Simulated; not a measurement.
# TiAl3-type CmAl3

The computed numbers are results of PBE, scalar-relativistic (collinear spin) in a plane-wave PAW code at 420 eV, Γ-centred 12×12×12 mesh, 0.05 eV Gaussian smearing; PAW files: the program's generated set soft_2.

```cif
data_structure
_symmetry_space_group_name_H-M 'P 1'
_symmetry_Int_Tables_number 1
_cell_length_a 5.3598
_cell_length_b 5.3598
_cell_length_c 5.3598
_cell_angle_alpha 132.856
_cell_angle_beta 132.856
_cell_angle_gamma 68.881
_cell_volume 81.23
loop_
_atom_site_label
_atom_site_type_symbol
_atom_site_fract_x
_atom_site_fract_y
_atom_site_fract_z
_atom_site_occupancy
Cm1 Cm 0.00000 0.00000 0.00000 1
Al1 Al 0.50000 0.50000 0.00000 1
Al2 Al 0.75000 0.25000 0.50000 1
Al3 Al 0.25000 0.75000 0.50000 1
```

The cell came from substitution into a structure type; no database entry of this phase was matched, which doesn't show that none exists.

The geometry is fixed. Moments are started on Cm in several ways. q is the propagation vector of an order in a doubled cell, in units of this cell's reciprocal vectors; doubled cells take an equivalent mesh or are counted from a ferromagnetic run in the same cell, unless said otherwise. Energies count from the first row, the state in which the cell was relaxed.

The starts:
- ferromagnetic
- no spin polarisation
- antiparallel, q = (0, 0, 1/2)
- antiparallel, q = (0, 1/2, 0)
- antiparallel, q = (1/2, 1/2, 1/2)

(1) Which start ends lowest?

Answer:

(1) Lowest: antiparallel, q = (0, 1/2, 0).

| start | largest typed moment (μB) | ΔE (meV/atom) | gap on the mesh (eV) | P (GPa) | final spin moments (μB) |
| --- | --- | --- | --- | --- | --- |
| ferromagnetic | 7.40 | 0.0 | metal | 0.0 | Cm 6.73 |
| no spin polarisation | 0.00 | 1103.4 | metal | -5.6 | none |
| antiparallel, q = (0, 0, 1/2) | 7.00 | -2.2 | metal | -0.1 | Cm 6.75, -6.75 |
| antiparallel, q = (0, 1/2, 0) | 7.00 | -4.9 | metal | -0.1 | Cm 6.74, -6.74 |
| antiparallel, q = (1/2, 1/2, 1/2) | 7.00 | 5.1 | metal | 0.1 | Cm 6.67, -6.67 |

The next distinct energy lies only 2.7 meV/atom above the lowest at one geometry; relaxing each state, or a finer mesh, could change the order.

The program noted a lower state or an instability beside: antiparallel, q = (0, 0, 1/2); antiparallel, q = (1/2, 1/2, 1/2). The lower rows of the table may be what it saw.

The row without spin polarisation prices the pairing of the open shell's electrons, not a magnetic ordering energy.

Only orders that fit these small cells were tried, so the real crystal's order may be another.

Without a U the 5f levels of Cm lie too near the Fermi level, so their share of the states there, and what hangs on it, is overstated. These numbers lack spin–orbit coupling. Site moments are of spin, integrated over atomic spheres.

The open shells may stand above their lowest state.

Wall-clock times, where recorded: PBE fixed-volume relaxation (4 atoms), 39 s; PBE single point (5 runs, 4 to 8 atoms), 7.8 s to 2.2 min each. They ran on 2 threads (processor not recorded). Each time covers all that its run computed. The program was a development build.
